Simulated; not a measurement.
Monolayer HfN4Si2 (MA2Z4 (octahedral core, outer Z over the far inner Z)-type, P-3m1 in the vacuum cell, 7 atoms) under equal strain ε along x and y, atoms relaxed, the unnamed program at the PBE level (PAW). Strained cells keep size and symmetry, so buckling is not allowed; words on stability below refer to the unstrained layer.

```
ε (%)  tension xx (N/m)  gap on the k-mesh (eV)
-----  ----------------  ----------------------
-4               -26.61                    0.55
-2                    ?                       ?
0                 -0.01                    1.11
2                 10.20                    1.30
4                 18.58                    1.44
```

**Question.** Fit the shown tensions and predict the withheld one.

**Answer.** A parabola gives σ = -0.05 + 564.6ε + (-2484)ε² N/m, whose slope estimates C11 + C12. At ε = -0.02 that is -12.34 N/m. The run itself gave -12.21 N/m.

**Question.** Do the same for the gap, with a straight line.

**Answer.** E_g = 1.04 + (11.31)ε eV gives 0.81 eV. The run gave 0.86 eV.

The layer was typed in or built on a layer type; whether it exists free-standing was not checked. The PBE relaxation kept the symmetry of its start; its stability against distortions is not shown here. No spin polarisation was allowed. Spin–orbit coupling is left out wherever it is not named.

Potentials: the later of the program's two PAW sets.
